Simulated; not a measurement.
Formation energies at 0 K from PBE (plane waves, PAW), against the elements in the same set-up, with no fitted corrections:

```tsv
phase	ΔH_f (eV/atom)
TaCo2, cubic Laves (MgCu2 type)	-0.227
TaCo3, Cu3Au type	-0.239
```

Q: Is Ta2Co, I4/mcm (Co on 4a, Ta on 8h) stable against these phases and the elements? Estimate its formation energy too.

A: Its ΔH_f is -0.258 eV/atom. The lowest competing mixture is 0.50 TaCo2 + 0.50 Ta (fractions of atoms), at half the ΔH_f of TaCo2, so Ta2Co lies 144 meV/atom below it and is stable within this set. The full set behind this holds at least three quarters of the ordered compounds of these elements in the selection from the Crystallography Open Database that was checked; others could change the result.

Spin orders computed, not proven ground states: TaCo2, cubic Laves (MgCu2 type) ferromagnetic. Standing as an ambient phase not checked: Ta2Co, I4/mcm (Co on 4a, Ta on 8h); TaCo2, cubic Laves (MgCu2 type); TaCo3, Cu3Au type. Began spin-polarised and lost the moments: Ta2Co, I4/mcm (Co on 4a, Ta on 8h); TaCo3, Cu3Au type. All cells were relaxed under the symmetry of their starts (and spin orders); stability against distortions was not tested throughout. Spin–orbit coupling is left out wherever it is not named.

Potentials: the later of the program's two PAW sets.

Formation energies count from the lowest solids of the elements computed at the same level, not from gases.
